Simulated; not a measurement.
Problem. Each is relaxed and computed with r²SCAN (plane waves, PAW). Which is the only one with a gap?
A) TiSb, NiAs type
B) AlN, NiAs type
C) ZrC, anti-NiAs type (C on the Ni site, Zr on the As site)
D) Sc2AlC, P6_3/mmc (Sc on 4f, Al on 2d, C on 2a)

Solution. B, AlN, NiAs type. AlN: gap 5.69 eV (indirect); Sc2AlC: metal; TiSb: metal; ZrC: metal. Built on a structure type that need not be the filed one of that space group: AlN, NiAs type. Not the usual ambient phase: AlN, NiAs type; ZrC, anti-NiAs type. Standing as an ambient phase not checked: Sc2AlC, P6_3/mmc (Sc on 4f, Al on 2d, C on 2a); TiSb, NiAs type. All cells were relaxed under the symmetry of their starts (and spin orders); stability against distortions was not tested throughout. Rows with no word on spin ran without spin polarisation. Spin–orbit coupling is left out wherever it is not named.

Potentials: the later of the program's two PAW sets.
